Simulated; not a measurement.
SrAg$_{2}$Ge$_{2}$ in space group I4/mmm (No. 139; Ge on 4e, Ag on 4d, Sr on 2a) at seven volumes, the unnamed program at the PBE level (PAW), shape and atoms relaxed at each. One row is withheld.

```json
[
 {"V (Å³/atom)": "20.107", "P (GPa)": "7.18"},
 {"V (Å³/atom)": "20.769", "P (GPa)": "4.36"},
 {"V (Å³/atom)": "21.432", "P (GPa)": "1.99"},
 {"V (Å³/atom)": "22.095", "P (GPa)": "0.00"},
 {"V (Å³/atom)": "22.758", "P (GPa)": "-1.67"},
 {"V (Å³/atom)": "23.421", "P (GPa)": "?"},
 {"V (Å³/atom)": "24.084", "P (GPa)": "-4.19"}
]
```

### Question
Fit the shown pressures and predict the withheld one.

### Answer
P = (3/2)B₀(x^(7/2) − x^(5/2))[1 + (3/4)(B′ − 4)(x − 1)] with x = (V₀/V)^(2/3). Least squares on the six rows gives V₀ = 22.095 Å³/atom, B₀ = 60.3 GPa, B′ = 4.96. At V = 23.421, x = 0.9619 and P = -3.04 GPa. The run itself gave -3.04 GPa.

The workflow started from an entry of the Crystallography Open Database (COD). Its standing as an ambient phase is unchecked. The cell was relaxed with PBE under the symmetry of its start; its stability against distortions is not shown here. The run is not spin-polarised.

Potentials: the later of the program's two PAW sets.
